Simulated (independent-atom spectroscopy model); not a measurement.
**LiMn₂TeO₆: electron-excited X-ray lines**

Material: LiMn₂TeO₆, density 4.875 g/cm³ (from a DFT-relaxed cell). Calculated thin-foil intensities (RBEB ionisation, xraylib yields and rates) for an ideal detector. Only a fixed set of main lines is modelled (Kα, Kβ; from Sc Lℓ, Lη, Lα, Lβ1-4,6,15, Lγ1-3; from Gd Mα and Mβ, which are rough), and Siegbahn partners within 80 eV are merged at their weighted mean. Lines under 0.5 % are left out.

Input settings:

```yaml
task: "edx"
elements: ["Li", "Mn", "Te", "O"]
counts: [1, 2, 1, 6]
density: 4.875   # g/cm^3
beam_energy: 80.0   # keV
range_end: 20   # keV
```

Conditions: 80 keV beam, spectrum up to 20 keV.

```tsv
energy (keV)	assignment	relative intensity
0.525	O Kα1,2	100.0
0.556	Mn Lℓ	5.6
0.568	Mn Lη	1.6
0.637	Mn Lα1,2	41.8
0.648	Mn Lβ1	12.9
0.720	Mn Lβ3,4	2.5
3.335	Te Lℓ	0.99
3.768	Te Lα1,2	26.3
4.029	Te Lβ1	11.8
4.101	Te Lβ3,4	4.8
4.302	Te Lβ2,15	3.5
4.572	Te Lγ1	1.6
4.829	Te Lγ2,3	1.0
5.895	Mn Kα1,2	56.3
6.490	Mn Kβ1,3	7.5
```

No peak is listed for Li: its lines are not excited, lie outside the range or fall under the cut.
